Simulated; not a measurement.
# A decomposition energy, worked out: Sn2F

Theory: DFT PBE, scalar-relativistic, plane waves, PAW. Settings: cutoff 420 eV, Γ-centred meshes spaced at most about 0.3 Å⁻¹, and about 0.25 Å⁻¹ or finer for metals (2π included), Gaussian smearing. No spin polarisation.

Energies over the elements count from the elements' standard structures at the same level (F₂ as a molecule), with no fitted energy shifts. The references include grey tin.

These are static total energies at zero pressure. No dispersion correction is applied, so the spacing and binding between layers, chains or molecules are poorly described (Sn2F P6_3/mmc).

A trial structure of Sn2F (reached from: Hf2S type (P6_3/mmc); relaxed: space group P6_3/mmc (No. 194), a = 3.275 Å, c = 14.070 Å) has a formation energy of -0.799 eV/atom. At its composition the lowest mixture among the elements and 4 reference phases computed alike (others may be missing) consists of these:

```csv
phase,source,ΔE_f (eV/atom)
Sn (solid),element,0.000
SnF2 (P2_12_12_1),COD,-2.266
```

Q: Write the balanced decomposition and find its energy per atom, per formula unit and per mole of formula units.

A: Balancing Sn and F gives 2 Sn2F → 3 Sn + SnF2. The left side holds 6 atoms, and the products take 3/6 (Sn) and 3/6 (SnF2) of them. The mixture therefore lies at 3/6 × (0.000) + 3/6 × (-2.266) = -1.133 eV/atom. The reaction energy is -1.133 − (-0.799) = -0.334 eV/atom. Times 3 atoms that is -1.002 eV per Sn2F, and times 96.485 it is -97 kJ per mole of Sn2F. Decomposition is downhill, so the trial structure is unstable against this mixture.
